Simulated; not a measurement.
One crystal and one scan (scan of one atom of the cell) at two levels, PBE-D3(BJ) (plane waves to 420 eV, PAW, scalar-relativistic) and PBEsol-D3(BJ) (plane waves to 420 eV, PAW, scalar-relativistic), each from its own relaxed cell and on its own mesh. The cell shown is that of PBE-D3(BJ).

hypothetical PtSe2 (2H-MoS2 type, space group P6_3/mmc)

```
CELL_PARAMETERS angstrom
      3.57086     0.00000     0.00000
     -1.78543     3.09246     0.00000
      0.00000     0.00000    10.96663
ATOMIC_POSITIONS crystal
  Pt 0.33333 0.66667 0.75000
  Pt 0.66667 0.33333 0.25000
  Se 0.33333 0.66667 0.11121
  Se 0.66667 0.33333 0.61121
  Se 0.66667 0.33333 0.88879
  Se 0.33333 0.66667 0.38879
```

In this cell atom 3 (Se, nearest neighbour Pt at 2.563 Å; its periodic images, 3.6 Å or more away, move with it) is moved by s along Cartesian x, unit vector (1.000, 0.000, 0.000); all other atoms and the cell stay fixed.

E stands for the smeared free energy. PtSe2 is run without spin polarisation. PtSe2 was placed on the 2H-MoS2 prototype; in this space group it isn't among the measured cells at hand, so it is a hypothetical phase, unless it forms under other conditions; the measured ambient cells at hand have space group No. 164. PtSe2 was relaxed with its symmetry unable to fall. Spin-orbit coupling is left out, though Pt is heavy. With partly filled bands, energies and forces of such displacements shift with the k mesh and the smearing. Percentages come from the unrounded values.

Results of PBE-D3(BJ):

- Lattice constant a (Å): 3.571
- Lattice constant c (Å): 10.97
- Relaxed volume (Å³/atom): 20.18
- Force constant k = d²E/ds² at s = 0 (finite differences) (eV/Å²): 1.99
- Shape of the curve: a single well with its minimum at or next to zero displacement

### Question
Estimate the PBEsol-D3(BJ) values.

### Answer
```tsv
quantity	PBEsol-D3(BJ)	PBE-D3(BJ) − PBEsol-D3(BJ)
Lattice constant a (Å)	3.505	+0.066 (+1.9 %)
Lattice constant c (Å)	10.74	+0.23 (+2.1 %)
Relaxed volume (Å³/atom)	19.04	+1.14 (+6.0 %)
Force constant k = d²E/ds² at s = 0 (finite differences) (eV/Å²)	2.35	-0.36 (-15 %)
```

PBE-D3(BJ) gives the higher value for: lattice constant a; lattice constant c; relaxed volume. PBE-D3(BJ) gives the lower value for: force constant k = d²E/ds² at s = 0. Both give the same shape of the curve: a single well with its minimum at or next to zero displacement.

(A displaced cell: forces are minus the slopes of the energy, force constants its curvatures, and phonons follow from these.)
